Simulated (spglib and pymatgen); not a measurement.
Space group R-3m, hexagonal axes (No. 166); a = b = 3.8383 Å, c = 15.8355 Å, α = β = 90.00°, γ = 120.00°

| atom | site | symmetry | x | y | z |
|---|---|---|---|---|---|
| Ca | 3a | -3m | 0.0000 | 0.0000 | 0.0000 |
| Si | 6c | 3m | 0.0000 | 0.0000 | 0.1968 |

Q: How many optical modes are there at Γ, of which symmetry, and which show in IR and Raman spectra?

A: Point group -3m, 3 atoms in the primitive cell, 9 modes. Γ = A1g + Eg + 2A2u + 2Eu. Acoustic: A2u + Eu. IR active: A2u + Eu. Raman active: A1g + Eg. Silent: none. (Labels as in phonopy's character tables, standard setting.)

Coordinates from mp-2700 of the Materials Project (computed, not measured). Worked out with spglib and pymatgen to 0.01 Å.
